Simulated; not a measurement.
LiTaS2:
```xyz
8
Lattice="3.3125 0.0000 0.0000 -1.6562 2.8687 0.0000 0.0000 0.0000 12.6390" Properties=species:S:1:pos:R:3 pbc="T T T"
S      0.0000     1.9125     7.8998
Ta     0.0000     0.0000     9.4793
S      0.0000     1.9125    11.0587
Li     0.0000     0.0000     0.0000
S      1.6562     0.9562     1.5803
Ta     0.0000     0.0000     3.1598
S      1.6562     0.9562     4.7392
Li     0.0000     0.0000     6.3195
```

Relaxed with PBE+D3(BJ).

### Question
Map the valence electron density (e/Å³), cut off at 1 on the plane through (0.333, 0.667, 0.625) spanned by u = [0, 0, 1] and v = [1, -1, 0] in lattice vectors, from DFT-PBE+D3(BJ) with PAW potentials.

### Answer
x is the fraction of u, y of v (the angle between them is 90°; rows are the nearest grid lines); atoms in the plane: S at (0.00, 0.00), Ta at (0.12, 0.67), S at (0.25, 0.00), Li at (0.38, 0.67), S at (0.50, 0.33), Ta at (0.62, 0.67), S at (0.75, 0.33), Li at (0.88, 0.67).
```
| *@*::-*@* #@*:       .....        :*@# |
|-%@*:::*@%-@@+:      .......       :+@@-|
|@@%+-:-+%@@@#-.     ...:::....     .-#@@|
|@@*=---=*@@%+:.    ...:---:....    .:+%@|
|**++#%*++**=-.     ...-*@*-....     .-=*|
|-==#@@@#==-::..    ..:*@@@*:...    ..::-|
|.:*@@@@@*:.. .@@@. .:+@@@@@+:.. .@@@. ..|
|.:#@@@@@#:.. :@@@: .:#@@@@@#:.. :@@@: ..|
|.:%@@@@@%:.. :@@@: .:%@@@@@%:.. :@@@: ..|
|.:*@@@@@*:.. .@@@. .:*@@@@@*:.. .@@@. ..|
|.:-%@@@%-:..   ....:-=@@@@@=--:....   ..|
|..:-@@@-:...     .:=+=+@@@+=++=:.     ..|
|...:-=-:....    .:=*%*=====*%%*=:.    ..|
|....:::....     .-*@@%=-:-=%@@@*-.     .|
|  .......       :+@@@@*:::*@@+@@+:      |
|   .....        :*@#*@*::-*@* #@*:      |
|   .....        :*@%#@*:::*@#.%@*:      |
| .........      :+@@@@+:::+@@#@@+:      |
|::::::::::::.   .:+%%*-:::-*%@%+:.   .::|
|==-:::::-===:.   .-++=::::-=+++-.   .:==|
|%#+-:::-+#%#=:.  ..:-:::::::--:..  .:=#%|
|@@%=:::=%@@@#-.   ..............   .-#@@|
|-%@*:::*@%-@@+:      .......       :+@@-|
| *@*::-*@* #@*:       .....        :*@# |
```
Scale: ten equal steps from 0.000 (start of ' ') to 1.00 (end of '@'), in the order ' .:-=+*#%@'; x runs from 0.000 to 1.00, y from 0.000 (bottom) to 1.00 (top).

The density is the valence pseudo-density with augmentation charge, so density and ELF within about 1 Å of a nucleus are not all-electron values.

Space group P6_3/mmc. The cell is a constructed one: a structure type filled with these elements; the Crystallography Open Database copy checked does not list it. Whether it is the stable phase at ambient conditions was not checked. The PBE+D3(BJ) relaxation kept the symmetry of its start; of distortions, only those at the zone centre were tested. No spin polarisation was allowed. Scalar-relativistic: spin–orbit coupling is off unless named, which matters more the heavier the elements.

Potentials: the later of the program's two PAW sets.
